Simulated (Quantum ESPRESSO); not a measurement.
Field gradients of NaYF₄ from the PAW reconstruction of the field gradient on a scalar-relativistic PBE ground state (a modified build of Quantum ESPRESSO, JTH datasets), 30 Ha, k-mesh 6×6×4 through Γ:

```xyz
6
Lattice="3.8188 0.0000 0.0000 0.0000 3.8188 0.0000 0.0000 0.0000 5.3180" Properties=species:S:1:pos:R:3 pbc="T T T"
Na     0.0000     0.0000     0.0000
Y      1.9094     1.9094     2.6590
F      1.9094     0.0000     3.9117
F      1.9094     0.0000     1.4064
F      0.0000     1.9094     3.9117
F      0.0000     1.9094     1.4064
```
The cell was made here from a computed Materials Project entry: strained by -2 % along the unique axis and by +1 % across it, atoms relaxed (PBE without dispersion, pw.x of Quantum ESPRESSO, symmetry kept). The parent is NaYF4 in P4/mmm; whether this form has been observed was not checked. Stability against distortions was not tested. The run has no spin polarisation.

Vzz is the sum of three terms, each taken along its main axis: the smooth valence density, the ions (nucleus and frozen core) with the augmentation charges of all other spheres, and the all-electron minus smooth density in the atom's own sphere. The split hangs on the datasets.  Cores are frozen. Against all-electron runs on small test molecules, this scheme's |Vzz| missed by −6 to +4 % (−29 % in KF) on F. Y had no test against all-electron runs.

```csv
site,smooth valence density,ions and other spheres,own sphere,Vzz (a.u.)
Y (atom 2),0.111,-0.109,[?],[?]
"F (atoms 3, 4, 5, 6)",-0.110,0.165,[?],[?]
```

Question: Complete the blanks.

Answer: 
- Y (atom 2), own sphere: 0.316
- Y (atom 2), Vzz (a.u.): 0.319
- F (atoms 3, 4, 5, 6), own sphere: 0.258
- F (atoms 3, 4, 5, 6), Vzz (a.u.): 0.313
